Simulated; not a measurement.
A scan (energy against volume; even scaling of the relaxed cell, symmetry kept) gave these values. Method: PBEsol (plane waves to 420 eV, PAW, scalar-relativistic).

The bulk modulus at fixed cell shape B₀ (third-order Birch-Murnaghan fit) is 38.3 GPa, the pressure derivative B₀′ (fit) is 4.9 and the equilibrium volume of the fit is 37.01 Å³/atom.

### Question
Of these crystals, all scanned alike, which one is it?
(A) Sn (space group I4/mmm)
(B) SiO₂ (space group I4/mmm)
(C) GaAs (space group P4/mmm)
(D) Re₂C (space group P6_3/mmc)

### Answer
A, Sn (space group I4/mmm). The others have, for the bulk modulus at fixed cell shape: SiO2 132 GPa, Re2C 430 GPa, GaAs 74.5 GPa

All were relaxed with their symmetry unable to fall. Re2C is run without spin polarisation. Spin-orbit coupling is left out. The relaxation of GaAs began in Pmm2 and ended in this group. This form of Sn is hypothetical, made by putting Sn on the sites of a known structure type; the measured ambient cells at hand have space group No. 141 or 227. This structure of GaAs comes from the Materials Project and wasn't matched to a measured cell, so whether it has been observed is unchecked; the measured ambient cells at hand have space group No. 216. This structure of Re2C comes from the Materials Project and wasn't matched to a measured cell, so whether it has been observed is unchecked. This structure of SiO2 comes from the Materials Project and wasn't matched to a measured cell, so whether it has been observed is unchecked; the measured ambient cells at hand have space group No. 92 or 136 or 152 or 180. With the shape held, the modulus is that of even scaling; a crystal free to change shape is softer.

(A scan under strain: stresses follow from slopes of the energy per volume, elastic moduli from its curvatures.)
